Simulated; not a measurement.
CdS (wurtzite, space group No. 186) under volume change, r²SCAN (plane waves, PAW), shape and atoms relaxed at each volume.

```tsv
V (Å³/atom)	E − E(relaxed) (meV/atom)	P (GPa)	gap on the k-mesh (eV)
23.113	…	…	…
23.875	19.3	4.29	1.78
24.637	4.6	1.97	1.71
25.399	0.0	0.00	1.63
26.160	4.1	-1.67	1.56
26.922	…	…	…
27.684	33.1	-4.29	1.41
```

Question: Fill in the missing entries.

Answer: 
- 26.922, E − E(relaxed) (meV/atom): 15.5
- 26.922, P (GPa): -3.09
- 26.922, gap on the k-mesh (eV): 1.49
- 23.113, E − E(relaxed) (meV/atom): 46.0
- 23.113, P (GPa): 7.02
- 23.113, gap on the k-mesh (eV): 1.86

Question: What does a third-order Birch–Murnaghan fit give for V₀, B₀ and B′?

Answer: V₀ = 25.40 Å³/atom, B₀ = 60.3 GPa, B′ = 4.5.

Question: How does the gap respond to pressure near equilibrium?

Answer: dE_g/d ln V ≈ -2.5 eV, so dE_g/dP = −(dE_g/d ln V)/B₀ ≈ 41 meV/GPa (for the gap sampled on this mesh).

Space group P6_3mc (wurtzite). Symmetry was held in the r²SCAN relaxation. Spin–orbit coupling is left out wherever it is not named.

Potentials: the later of the program's two PAW sets.
